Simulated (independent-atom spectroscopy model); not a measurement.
**X-ray fluorescence of Sr₂Pr₂TlNi₂O₉**

Material: Sr₂Pr₂TlNi₂O₉, density 6.957 g/cm³ (from a DFT-relaxed cell). Calculated with the Sherman equation for a thick sample under monochromatic light: primary fluorescence only, ideal detector. Only a fixed set of main lines is modelled (Kα, Kβ; from Sc Lℓ, Lη, Lα, Lβ1-4,6,15, Lγ1-3; from Gd Mα and Mβ, which are rough), and Siegbahn partners within 80 eV are merged at their weighted mean. Lines under 1 keV or 0.3 % are left out.

Conditions: 17.479 keV photons, incidence 90°, take-off 30° from the surface.

```
energy (keV)  assignment  relative intensity  depth (μm)
       2.270    Tl Mα1,2                0.34        0.42
       5.031    Pr Lα1,2                 2.0         1.9
       5.489      Pr Lβ1                 1.4         2.3
       5.593      Pr Lβ3                0.46         2.4
       5.851   Pr Lβ2,15                0.46         2.7
       7.472    Ni Kα1,2                 8.6         2.7
       8.265    Ni Kβ1,3                 1.4         3.3
       8.953       Tl Lℓ                0.97         3.4
      10.172      Tl Lα2                 2.5         4.5
      10.268      Tl Lα1                22.6         4.5
      10.994       Tl Lη                0.44         5.2
      11.812      Tl Lβ6                0.42         6.0
      11.931      Tl Lβ4                 1.6         6.1
      12.213      Tl Lβ1                19.9         6.4
      12.269   Tl Lβ2,15                 6.8         6.5
      12.390      Tl Lβ3                 1.9         6.6
      14.142    Sr Kα1,2               100.0         7.0
      14.291      Tl Lγ1                 4.5         7.1
      14.625      Tl Lγ2                0.50         7.4
      14.738      Tl Lγ3                0.56         6.8
      15.832    Sr Kβ1,3                16.7         7.4
      16.085      Sr Kβ2                 2.2         7.6
```

The depth is the 1/e sampling depth of each line in this geometry.

No peak is listed for O: its lines are not excited, lie outside the range or fall under the cut.
